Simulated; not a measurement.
## Notes on a calculation: PaS, relaxed from a antiNiAs start to space group Cmcm (read at 0.02 Å)

Level of theory: DFT, PBE+U (U_eff = 3 eV on Pa 5f), scalar-relativistic, collinear spin; plane waves to 420 eV with PAW datasets, Γ-centred 8×8×4 mesh, 0.05 eV Gaussian smearing. The datasets are the program's generated set soft_2.

This is a trial structure: such lanthanide and actinide compounds mostly take the rock-salt structure.

The start:

```xyz
4
Lattice="4.2725 0.0000 0.0000 -2.1363 3.7001 0.0000 0.0000 0.0000 5.9548" Properties=species:S:1:pos:R:3 pbc="T T T"
Pa    0.0000    2.4667    1.4887
Pa    2.1363    1.2334    4.4661
S     0.0000    0.0000    0.0000
S     0.0000    0.0000    2.9774
```

Moments typed, the run going on from the state of an earlier one (μB, in the order of the atoms): 2.0, 2.0, 0.0, 0.0.

The first steps of the search for zero pressure:

| run | level | k-mesh | kind | V (Å³/atom) | P (GPa) | gap on the mesh (eV) | largest moment (μB) |
| --- | --- | --- | --- | --- | --- | --- | --- |
| 1 | PBE+U | 6×6×4 | fixed cell | 23.53 | -2.0 | metal | 1.03 |
| 2 | PBE+U | 6×6×4 | shape and atoms relaxed, volume fixed | 23.53 | -2.1 | metal | 0.99 |

(1) At which volume does PBE+U reach zero pressure?

Answer:

(1) 22.78 Å³/atom, about 3.2 % under the start.

The steps that followed:

| run | level | k-mesh | kind | V (Å³/atom) | P (GPa) | E − E(final) (meV/atom) | gap on the mesh (eV) | largest moment (μB) |
| --- | --- | --- | --- | --- | --- | --- | --- | --- |
| 3 | PBE+U | 6×6×4 | shape and atoms relaxed, volume fixed | 23.20 | -0.7 | – | metal | 0.98 |
| 4 | PBE+U | 6×6×4 | shape and atoms relaxed, volume fixed | 23.04 | 0.0 | – | metal | 0.98 |
| 5 | PBE+U | 8×8×4 | shape and atoms relaxed, volume fixed | 23.04 | -0.2 | 50.2 | metal | 0.97 |
| 6 | PBE+U | 8×8×4 | shape and atoms relaxed, volume fixed | 22.95 | 0.2 | 50.2 | metal | 0.96 |
| 7 | PBE+U | 8×8×4 | shape and atoms relaxed, volume fixed | 22.99 | 0.0 | 50.1 | metal | 0.96 |
| 8 | PBE+U | 8×8×4 | shape and atoms relaxed, volume fixed, lower orbital state | 22.99 | -1.0 | 0.7 | metal | 0.94 |
| 9 | PBE+U | 8×8×4 | shape and atoms relaxed, volume fixed, lower orbital state | 22.85 | -0.3 | 0.1 | metal | 0.93 |
| 10 | PBE+U | 8×8×4 | shape and atoms relaxed, volume fixed, lower orbital state | 22.78 | 0.0 | 0.0 | metal | 0.93 |

The final structure (symmetry read at 0.01 Å). Symmetry: Cmcm, No. 63, orthorhombic system. The conventional cell has a = 3.853 Å, b = 6.583 Å, c = 7.186 Å, α = 90.00°, β = 90.00°, γ = 90.00°. Pa (site symmetry m2m) has 6 S at 2.84 to 2.85 Å as nearest neighbours. S (site symmetry 2/m) has 6 Pa at 2.84 to 2.85 Å as nearest neighbours. (Neighbours are counted to 15 % beyond the shortest distance.)

Of 3 converged starts of the open shells, 1 reached the lowest state found; the highest ended 49 meV/atom above it. Among 3 magnetic starts the lowest energy, to 0.5 meV/atom, came from: antiferromagnetic in the cell, signs +-. The next state (ferromagnetic) lies 1.1 meV/atom higher. At the final geometry the gap, band path included, is zero (metallic) and the site spin moments are Pa 0.93 μB. The runs in the table took roughly 27 core-minutes.

Open d and f shells can converge to several self-consistent states; this is the one that the run reached. These numbers lack spin–orbit coupling. Site moments are of spin, integrated over atomic spheres. A U this large suits insulating oxides and halides; in metallic or weakly ionic compounds it tends to overlocalise the f shell and to swell the cell, often by several per cent. Moments, order and f weight that it makes in a metal aren't predictions.
